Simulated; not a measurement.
This W₂Br₂F structure is the end of a relaxation. The cell was found from a structure generator's guess, not taken from experiment.

Method: DFT PBE, scalar-relativistic, plane waves, PAW. Cutoff 420 eV, Γ-centred mesh, Gaussian smearing, no spin polarisation.

```cif
data_structure
_symmetry_space_group_name_H-M 'P 1'
_symmetry_Int_Tables_number 1
_cell_length_a 3.6965
_cell_length_b 3.6965
_cell_length_c 7.1913
_cell_angle_alpha 90.000
_cell_angle_beta 90.000
_cell_angle_gamma 90.000
_cell_volume 98.26
loop_
_atom_site_label
_atom_site_type_symbol
_atom_site_fract_x
_atom_site_fract_y
_atom_site_fract_z
_atom_site_occupancy
W1 W 0.50000 0.00000 0.50000 1
W2 W 0.00000 0.50000 0.50000 1
Br1 Br 0.50000 0.50000 0.77286 1
Br2 Br 0.50000 0.50000 0.22714 1
F1 F 0.00000 0.00000 0.00000 1
```

Formation energies are uncorrected and refer to the elements' standard structures at the same level (F₂ as a molecule). The references include crystalline Br.

Question: What space group does it have?

Answer: P4/mmm (No. 123). Conventional cell: a = 3.697 Å, c = 7.191 Å. 

Question: How far does it lie from the elements in energy?

Answer: +0.28 eV/atom. A positive value: parting into the elements would lower its energy.

Question: Is it a metal?

Answer: Yes, bands cross the Fermi level on the 10×10×6 mesh.

Question: From what recipe could a structure generator have reached it?

Answer: One such recipe: species swapped into a database cell of BaAs2Pd2 (P4/mmm, No. 123). Other recipes can lead to the same cell.

The last run used a 10×10×6 mesh (in the run's order of axes) for its 5-atom cell and Gaussian smearing of 0.10 eV. Weakly bound directions are ill-defined at this level, which has no dispersion term. These runs have no spin–orbit coupling, which can matter for W. An odd number of electrons in the primitive cell allows no gap without spin; a larger cell or a magnetic state could open one. The cell is a metal run without spin; a magnetic state may lie lower. The reference form of Br is held partly by dispersion forces, which this level lacks. Symmetry constrained the relaxation, so the result can be a saddle point.

Wall time of the runs with 5 atoms in the input, where recorded: PBE single point, 11 s; PBE cell relaxation (3 runs), 17 to 80 s each. They ran on one thread of Intel Xeon at 2.6 GHz (Ice Lake). Launch command: `dft run input.yaml --threads 1 --pin off --max-ram 2560MiB --backend cpu --events-out ev --progress --plain --runs-dir out`. The times give a sense of scale, and aren't a controlled comparison. The hosts were shared, and the program was a development build.
